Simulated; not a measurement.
FeBiO3 in space group P4mm (No. 99; Bi on 1b, Fe on 1a, O on 2c, O on 1a), plane-wave PAW PBEsol. The conduction-band minimum lies at M, with 1 equivalent valley. Second derivatives d²E/dk² of the lowest band at one valley (eV·Å²), along Cartesian directions:

```csv
direction,d²E/dk²
[100],4.364
[010],4.364
[001],6.048
[110],4.367
[101],5.207
[011],5.207
```

### Question
Find the principal effective masses, the density-of-states mass and the conductivity mass.

### Answer
Off-diagonal terms follow from H_xy = H[110] − (H_xx + H_yy)/2, and m*/mₑ = 7.620 eV·Å² over each eigenvalue: 1.3, 1.7, 1.7. One valley's DOS mass (m₁m₂m₃)^(1/3) = 1.6, conductivity mass 3/(Σ 1/mᵢ) = 1.5 mₑ.

### Question
What effective density of states Nc follows at 300 K for parabolic valleys?

### Answer
Nc = 2.509e19 × 1 × (1.6)^(3/2) ≈ 5.1e19 cm⁻³.

The start of the workflow was typed in or built on a structure type; the Crystallography Open Database copy checked does not list it. It is not the phase usual at ambient conditions (space group No. 161). The PBEsol relaxation kept the symmetry of its start, as lowered by the spin order; whether a distortion lowers the energy is not shown. Magnetic state: antiferromagnetic, chosen from 5 collinear starts compared on coarse meshes (ties went to the first, and starts can fall back to one state), not a proven ground state. No Hubbard U is applied. Point labels and valley counts follow the cell and symmetry of the run, lower than the named group. Scalar-relativistic: spin–orbit coupling is off unless named, which matters more the heavier the elements.

Potentials: the earlier of the program's two PAW sets. The files were generated under PBE; for other functionals the program regenerates the frozen cores, and for LDA and PBEsol the local potential too.

Edges and masses are those of Kohn–Sham bands, whose gap is no quasiparticle gap.
